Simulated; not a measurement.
A scan (energy against volume; even scaling of the relaxed cell, symmetry kept) gave these values. These are PBE (plane waves to 420 eV, PAW, scalar-relativistic) values and carry that method's errors.

| Property | Value |
|---|---|
| Bulk modulus B₀ (third-order Birch-Murnaghan fit) | 199 GPa |
| Pressure derivative B₀′ (fit) | 5.1 |
| Equilibrium volume of the fit | 16.07 Å³/atom |

Q: Of these crystals, all scanned alike, which one is it?
A) C (diamond)
B) SnTe (rock salt)
C) ScPt₃ (Cu3Au type)
D) Rb (bcc, W type)

A: C, ScPt₃ (Cu3Au type). The others have, for the bulk modulus: C 433 GPa, SnTe 40.5 GPa, Rb 2.8 GPa

All were relaxed with their symmetry unable to fall. ScPt3 is run without spin polarisation. Spin-orbit coupling is left out.

(Under strain, the slope of the energy per volume gives the stress and its curvature an elastic modulus.)
